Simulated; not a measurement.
The relaxed structure here is a generated cell of ScCo: the first start was made by placing the elements on the sites of a structure type, and the end was not matched to a known phase here, so it may be hypothetical.

One stationary structure of ScCo. Space group P6₃/mmc (No. 194), NiAs type. Level of theory: PBEsol (plane waves to 420 eV, PAW, scalar-relativistic).

```xyz
4
Lattice="4.1421 0.0000 0.0000 -2.0711 3.5872 0.0000 0.0000 0.0000 4.4783" Properties=species:S:1:pos:R:3 pbc="T T T"
Co     0.0000     0.0000     0.0000
Co     0.0000     0.0000     2.2391
Sc     0.0000     2.3915     1.1196
Sc     2.0711     1.1957     3.3587
```

For ScCo, the volume per atom is 16.64 Å³. The density comes out as 5.19 g/cm³ and the band gap is no gap (metallic). The density of states at the Fermi level is about 0.61 states/eV/atom (0.05 eV Fermi–Dirac broadening, 13×13×11 k-mesh) and the magnetic moment is net 0.25 μB/atom, ferromagnetic. The shortest distances comes out as Co–Co 2.24 Å; Co–Sc 2.64 Å; Sc–Sc 3.28 Å and the k-mesh is 13×13×11.

Spin state reached: ferromagnetic (net 0.25 μB/atom), from parallel starting moments; other spin orders were not run from this start.

The run could not lose the symmetry of its start; a randomly shaken copy of 8 atoms returns to this structure.

All atoms sit on sites fixed by symmetry, so only the cell could relax.
